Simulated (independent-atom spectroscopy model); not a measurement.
X-ray reflectivity of WSe₂ / CeO₂ / InP

Simulated: specular X-ray reflectivity by Parratt recursion with Névot-Croce roughness and Henke factors; no beam divergence or background; θ is the grazing angle of incidence, not 2θ. Photon energy 8047.8 eV; layers from the top.

| layer | density (g/cm³) | thickness (nm) | roughness of its top (nm) |
| --- | --- | --- | --- |
| WSe₂ | 9.18 | 11.6 | 0.23 |
| CeO₂ | 6.38 | 1.92 | 0.17 |
| InP | 4.81 | substrate | 0.27 |

```tsv
θ (°)	log₁₀ R
0.1	-0.01
0.15	-0.02
0.2	-0.03
0.25	-0.04
0.3	-0.07
0.35	-0.15
0.4	-0.33
0.45	-0.73
0.5	-1.48
0.55	-1.85
0.6	-1.64
0.65	-1.66
0.7	-1.86
0.75	-2.23
0.8	-2.65
0.85	-2.70
0.9	-2.56
0.95	-2.53
1	-2.63
1.05	-2.82
1.1	-3.06
1.15	-3.24
1.2	-3.28
1.25	-3.26
1.3	-3.26
1.35	-3.30
1.4	-3.37
1.45	-3.48
1.5	-3.63
1.55	-3.79
1.6	-3.91
1.65	-3.88
1.7	-3.79
1.75	-3.75
1.8	-3.79
1.85	-3.94
1.9	-4.21
1.95	-4.48
2	-4.41
2.05	-4.18
2.1	-4.07
2.15	-4.08
2.2	-4.24
2.25	-4.55
2.3	-4.95
2.35	-4.86
2.4	-4.55
2.45	-4.39
2.5	-4.39
2.55	-4.53
2.6	-4.83
2.65	-5.26
2.7	-5.25
2.75	-4.92
2.8	-4.74
2.85	-4.72
2.9	-4.83
2.95	-5.08
3	-5.43
3.05	-5.56
```

The reflectivity stays below one half from 0.4° on. Away from its ends the grid shows 6 minima deeper than 0.02 in log₁₀ R, and log₁₀ R is -5.6 at 3.05°.
